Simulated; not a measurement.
CuCl2:
```
CELL_PARAMETERS angstrom
      6.35233     0.00000     0.00000
      0.00000     6.35233     0.00000
      0.00000     0.00000    26.00000
ATOMIC_POSITIONS crystal
  Cu 0.00000 0.00000 0.50000
  Cu 0.50000 0.50000 0.50000
  Cl 0.25000 0.75000 0.50000
  Cl 0.75000 0.25000 0.50000
  Cl 0.25000 0.25000 0.50000
  Cl 0.75000 0.75000 0.50000
```
The run is spin-polarised; directions of the spins, atom by atom: + - 0 0 0 0 (antiferromagnetic, about 0.25 μB on each Cu in the unstrained layer).
Free-standing layer in the xy plane with vacuum along z and no interaction between images.

In-plane strain on the r²SCAN+D4-relaxed layer, atoms relaxed; r²SCAN+D4 (plane waves, PAW). Strained cells keep their symmetry and size, so buckling under compression is not allowed; words on stability below refer to the unstrained layer.

```csv
strain x / y (%),ΔE (meV/atom),tension xx (N/m),tension yy (N/m),work function (eV)
-4 / -4,55.2,-3.74,-3.74,6.53
-2 / -2,(withheld),(withheld),(withheld),(withheld)
-1 / 0,(withheld),(withheld),(withheld),(withheld)
0 / 0,0.0,0.00,0.00,6.88
1 / 0,0.9,0.44,0.24,6.91
2 / 2,11.1,1.26,1.26,7.01
4 / 4,41.8,2.24,2.24,7.12
```

What belongs in the gaps?


- -2 / -2, ΔE (meV/atom): 12.5
- -2 / -2, tension xx (N/m): -1.60
- -2 / -2, tension yy (N/m): -1.60
- -2 / -2, work function (eV): 6.71
- -1 / 0, ΔE (meV/atom): 0.9
- -1 / 0, tension xx (N/m): -0.45
- -1 / 0, tension yy (N/m): -0.26
- -1 / 0, work function (eV): 6.84

Space group P4/mmm (flat square MX2-type). The layer was typed in or built on a layer type; whether it exists free-standing was not checked. It is flat by the symmetry kept. The r²SCAN+D4 relaxation kept the symmetry of its start, as lowered by the spin order; whether a distortion lowers the energy is not shown. Magnetic state: antiferromagnetic, the only order reached (a ferromagnetic start also ended in it), not a proven ground state. Other orbital occupations within this spin state were not tried. No Hubbard U is applied.

Potentials: the later of the program's two PAW sets.
